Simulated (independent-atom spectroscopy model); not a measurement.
Simulated: angle-resolved photoelectron peak ratio of a uniform film on a substrate, with effective attenuation lengths from TPP-2M inelastic mean free paths (nominal band gaps) corrected for elastic scattering by the single-scattering albedo, Dirac-Hartree-Slater cross sections, magic-angle geometry in the dipole approximation. Angles are from the surface normal. Film MgO (3.19 g/cm³) on GaN (6.15 g/cm³), photon energy 9251.7 eV, peaks Mg 1s (film) and Ga 2s (substrate).

Attenuation lengths: 13.3 nm for the film peak in the film, 13.3 nm for the substrate peak in the film and 9.61 nm in the substrate.

Question: The model is R = R∞·[1 − exp(−d/(L_f cos θ))]/exp(−d/(L_s cos θ)), with L_f and L_s the lengths of the film and substrate peaks in the film, and R∞ = 0.6703 the ratio of the two bulk signals. How thick is the film?

```
emission angle (°)  film/substrate ratio
                 0                0.0272
                10                0.0277
                20                0.0290
                30                0.0315
                40                0.0358
                45                0.0388
                50                0.0428
                55                0.0482
```

Answer: d = 0.53 nm. At normal emission 1 − exp(−d/L_f) = 0.0390 and exp(−d/L_s) = 0.961, which gives R ≈ 0.0272.
